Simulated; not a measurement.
In plane-wave PAW r²SCAN, Cu₃Se₂ in the tetragonal phase (P-42_1m; Cu on 2a, Cu on 4e, Se on 4e) relaxes to a = 6.329 Å, c = 4.326 Å. Its formation energy from the elements is -0.19 eV/atom, with no fitted shifts.

Electronic character: metallic (no gap).

The workflow started from a Materials Project entry (that database holds measured and hypothetical structures alike); the Crystallography Open Database files this formula in space group No. 113, but the cells were not matched. Its standing as an ambient phase is unchecked. The r²SCAN relaxation kept the symmetry of its start; its stability against distortions is not shown here. No spin polarisation was allowed. The references are the lowest solids computed at this level, not always the standard phases. Scalar-relativistic: spin–orbit coupling is off unless named, which matters more the heavier the elements.

Potentials: the later of the program's two PAW sets.
